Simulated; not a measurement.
An unnamed-code run. Input:

Unnamed-code input:
```yaml
crystal:
  lattice:
    - [0.0, 7.0546424473, 12.246071056]
    - [2.8278807492, 0.0, 12.246071056]
    - [2.8278807492, 7.0546424473, 0.0]
  atoms:
    - { symbol: Cs, position: [0.5704996928, 0.5704996928, 0.9295003072] }
    - { symbol: Cs, position: [0.9295003072, 0.9295003072, 0.5704996928] }
    - { symbol: Cs, position: [0.6795003072, 0.6795003072, 0.3204996928] }
    - { symbol: Cs, position: [0.3204996928, 0.3204996928, 0.6795003072] }
    - { symbol: Nb, position: [0.5, 0.5, 0.5] }
    - { symbol: Nb, position: [0.75, 0.75, 0.75] }
    - { symbol: Cu, position: [0.25, 0.25, 0.25] }
    - { symbol: Cu, position: [0.0, 0.0, 0.0] }
    - { symbol: Se, position: [0.2084395218, 0.902920332, 0.597446537] }
    - { symbol: Se, position: [0.902920332, 0.2084395218, 0.2911936093] }
    - { symbol: Se, position: [0.2911936093, 0.597446537, 0.902920332] }
    - { symbol: Se, position: [0.597446537, 0.2911936093, 0.2084395218] }
    - { symbol: Se, position: [0.0415604782, 0.347079668, 0.652553463] }
    - { symbol: Se, position: [0.347079668, 0.0415604782, 0.9588063907] }
    - { symbol: Se, position: [0.9588063907, 0.652553463, 0.347079668] }
    - { symbol: Se, position: [0.652553463, 0.9588063907, 0.0415604782] }
kpoints:
  mp_grid: { grid: [6, 6, 6] }
  band_path:
    path:
      - [[0.0, 0.0, 0.0], [0.5, 0.0, 0.5], [1.0, 0.5, 0.5], [0.5, 0.5, 0.0], [0.0, 0.0, 0.0], [0.0, 0.3035021384, 0.3035021384]]  # Γ-Y-T-Z-Γ-Σ_0
      - [[1.0, 0.6964978616, 0.6964978616], [1.0, 0.5, 0.5]]  # U_0-T
      - [[0.5, 0.0, 0.5], [0.5, 0.2231602246, 0.7231602246]]  # Y-C_0
      - [[0.5, 0.7768397754, 0.2768397754], [0.5, 0.5, 0.0]]  # A_0-Z
      - [[0.0, 0.0, 0.0], [0.5, 0.5, 0.5]]  # Γ-L
      - [VBM, CBM]
    npoints: 7
basis: { xc_grid: 2 }
hamiltonian:
  xc: lda
  pseudopotentials: { kind: paw }
scf:
  n_extra_bands: 32
  convergence: { dr2_threshold: 0.0000000001 }
  occupations: { method: fixed }
checkpoint: { write: static.run }
output:
  forces: true
  stress: true
  eigenvalues: true
  cutoff_correction: 700 eV
  dos:
    e_range: [-15.0, 12.0]
    de: 0.05
    nscf_kmesh: { grid: [8, 8, 8] }
    projected: { site_lists: { cell: [Cs, Cu, Nb, Se] } }
```

Output (shortened):

```
basis.fft_grid_basis auto: the FFT boxes are laid along the combinations [[1, -1, -1], [0, 1, 0], [0, 0, 1]] of the cell's own vectors, 5.656, 12.568 and 7.600 …
Pseudopotentials: kind: paw
Pseudopotential: Cs, paw, valence charge 9
Pseudopotential: Nb, paw, valence charge 13
Pseudopotential: Cu, paw, valence charge 19
Pseudopotential: Se, paw, valence charge 16
Functional definition: SPW92
Crystal: 16 atoms, lattice volume = 488.611 Å³
Basis set: ecut = 420 eV, 9571 PW (Γ), FFT grids on a1−a2−a3, a2, a3, exchange–correlation on 80×180×108 points (8 copies of the dense FFT grid, shifted against one another)
Bands: 146, of which v1, the nominal top of the filled ones, is band 114 counted from 1 (113 counted from 0)
Symmetry: 8 space group operations
Space group: Fddd (ITA 70), of the structure as read, at distance tolerance 7.9e-5 Å
k-points: 46 of 216
PAW frozen core: Cs, regenerated for the run's functional, and the local potential with it
PAW frozen core: Nb, regenerated for the run's functional, and the local potential with it
PAW frozen core: Cu, regenerated for the run's functional, and the local potential with it
PAW frozen core: Se, regenerated for the run's functional, and the local potential with it
Initial wavefunctions: pseudopotential atomic-orbital guess
Eigensolver: davidson
Functional: x = slater, c = lda
all-band conjugate gradients solve this SCF's bands
SCF 1 converged in 13 iterations: F = -87097.767007 eV  dr2 = 1.97e-11
SCF converged after 13 iterations
Free energy (F): -87097.767007 eV
Harris-Foulkes:  -87097.767007 eV  (|F-HF|=2.91e-11)
Internal energy: -87097.767007 eV  (E = F + TS)
E sigma→0 (E₀):  -87097.767007 eV
Estimated correction to a cutoff of 700 eV: -0.014744 eV
Fermi energy:    6.482963 eV
--- Per-component energies (eV) ---
  E_band       = -4815.034110
  E_kinetic    = 2925.365106
  E_local      = -43007.304018  (includes V_loc(G=0)·N_el)
  E_nonlocal   = -3542.151217
  E_hartree    = 20141.059904
  E_xc         = -2052.361114
  E_vxc        = -1957.654448  (∫ρ·V_xc dr)
  E_paw        = -43346.809413  (= ΣΔE_a)
  E_vpaw       = 484.594304  (= ΣTr[D̂ρ^β])
  E_aug_tail   = -0.004389  (compensation charges beyond the density's cutoff)
  E_ewald      = -18236.133699
  E_core_change = 20.571832  (= ΣΔE_core)
  E_smearing   =  0.000000  (= −TS)
  E_closure    = 0.000000  (closes the sum)
  Σ components = -87097.767007   (vs F -87097.767007, Δ=0.00e0)
--- Forces (eV/Å), atoms counted from 1 ---
  atom   1  Cs     0.00000000     0.00000000     0.00178981
  atom   2  Cs     0.00000000     0.00000000    -0.00178981
  atom   3  Cs     0.00000000     0.00000000    -0.00178981
  atom   4  Cs     0.00000000     0.00000000     0.00178981
  atom   5  Nb     0.00000000     0.00000000     0.00000000
  atom   6  Nb     0.00000000     0.00000000     0.00000000
  atom   7  Cu     0.00000000     0.00000000     0.00000000
  atom   8  Cu     0.00000000     0.00000000     0.00000000
  atom   9  Se     0.00052028     0.00084858    -0.00004036
  atom  10  Se    -0.00052028    -0.00084858    -0.00004036
  atom  11  Se     0.00052028    -0.00084858     0.00004036
  atom  12  Se    -0.00052028     0.00084858     0.00004036
  atom  13  Se    -0.00052028    -0.00084858     0.00004036
  atom  14  Se     0.00052028     0.00084858     0.00004036
  atom  15  Se    -0.00052028     0.00084858    -0.00004036
  atom  16  Se     0.00052028    -0.00084858    -0.00004036
  max |Σ_I F_I| component: 4.34e-19 eV/Å
--- Stress (GPa, compression-positive) ---
       -0.006065       0.000000       0.000000
        0.000000      -0.006033       0.000000
        0.000000       0.000000       0.004522
  P = ⅓ Tr σ = -0.0025 GPa (-0.025 kbar)
  The stress holds the Pulay correction. Without it, at fixed plane waves, as pw.x and ABINIT print it: P = -0.0217 GPa
  The stress includes an estimate of the error left by incomplete SCF convergence (largest component 0.0000 GPa).
--- Band table (eV; the first three rows and the last of 46) ---
  k-point 0: bands = ["-104.5632", "-104.5632", "-62.4496", "-62.4496", "-62.3700", "-62.3700", "-62.3495", "-62.3495", "-48.1791", "-48.1791", "-40.3173", "-40.3173", "-40.3173", "-40.3172", "-40.3171", "-40.3170", "-40.3153", "-40.3152", "-40.3058", …
  k-point 1: bands = ["-104.5632", "-104.5632", "-62.4496", "-62.4496", "-62.3700", "-62.3700", "-62.3495", "-62.3495", "-48.1791", "-48.1791", "-40.3173", "-40.3173", "-40.3173", "-40.3172", "-40.3172", "-40.3171", "-40.3152", "-40.3152", "-40.3058", …
  k-point 2: bands = ["-104.5632", "-104.5632", "-62.4496", "-62.4496", "-62.3700", "-62.3700", "-62.3495", "-62.3495", "-48.1790", "-48.1790", "-40.3173", "-40.3173", "-40.3173", "-40.3173", "-40.3173", "-40.3172", "-40.3150", "-40.3150", "-40.3058", …
  k-point 45: bands = ["-104.5632", "-104.5632", "-62.4496", "-62.4496", "-62.3700", "-62.3700", "-62.3495", "-62.3495", "-48.1791", "-48.1791", "-40.3173", "-40.3173", "-40.3173", "-40.3173", "-40.3171", "-40.3171", "-40.3152", "-40.3152", "-40.3058", …
  band table: 146 of 146 bands, residual norms ≤ 1.0e-3 eV
```

Cost: about 27 core-minutes (a rough figure) on shared cores.

The first step of the workflow began from a Materials Project structure, measured or hypothetical; the Crystallography Open Database files this formula in space group No. 70, but the cells were not matched. Whether it is the stable phase at ambient conditions was not checked. Symmetry was held in the LDA relaxation; whether a distortion lowers the energy is not shown. The run is not spin-polarised. Spin–orbit coupling is left out wherever it is not named.

Potentials: the later of the program's two PAW sets.

The unnamed code is a plane-wave DFT program.
